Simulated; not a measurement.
Here is the system:

Ni:
```cif
data_Ni2
_chemical_formula_sum 'Ni2'
_space_group_name_H-M_alt 'P 1'
_space_group_IT_number 1
_cell_length_a 2.44766
_cell_length_b 2.44766
_cell_length_c 4.01621
_cell_angle_alpha 90.000
_cell_angle_beta 90.000
_cell_angle_gamma 120.000
loop_
_space_group_symop_operation_xyz
  'x, y, z'
loop_
_atom_site_label
_atom_site_type_symbol
_atom_site_fract_x
_atom_site_fract_y
_atom_site_fract_z
_atom_site_occupancy
Ni1 Ni 0.33333 0.66667 0.25000 1
Ni2 Ni 0.66667 0.33333 0.75000 1
```
The run is spin-polarised.

This is the PBEsol-relaxed structure.

### Question
All from DFT-PBEsol with PAW potentials, unless another level is named. Estimate the magnetic order.

### Answer
ferromagnetic.

Space group P6_3/mmc (hcp (Mg type)). The first step of the workflow began from a Materials Project structure, measured or hypothetical; the Crystallography Open Database files this formula in space group No. 194, but the cells were not matched. It is not the phase usual at ambient conditions (space group No. 225). The cell was relaxed with PBEsol under the symmetry of its start; whether a distortion lowers the energy is not shown. Magnetic state: ferromagnetic, chosen from 5 collinear starts compared on coarse meshes (ties went to the first, and starts can fall back to one state), not a proven ground state.

Potentials: the earlier of the program's two PAW sets. The files were generated under PBE; for other functionals the program regenerates the frozen cores, and for LDA and PBEsol the local potential too.
